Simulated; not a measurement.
In plane-wave PAW r²SCAN+D4, S in the monoclinic phase (P2/c; Pearson symbol mP32) relaxes to a = 8.192 Å, b = 13.158 Å, c = 9.155 Å, β = 122.4°. S on 4g has 2 nearest neighbours from 2.06 Å (bent); S on 4g has 2 nearest neighbours from 2.05 Å (bent); S on 4g has 2 nearest neighbours from 2.05 Å (bent); S on 4g has 2 nearest neighbours from 2.05 Å (bent).

It is gapped at this level: 2.40 eV (smallest direct gap 2.42 eV).

The workflow started from a Materials Project entry (that database holds measured and hypothetical structures alike); the Crystallography Open Database files this formula in space group No. 13, but the cells were not matched. It is not the phase usual at ambient conditions (space group No. 70). The r²SCAN+D4 relaxation kept the symmetry of its start; whether a distortion lowers the energy is not shown.

Potentials: the later of the program's two PAW sets.
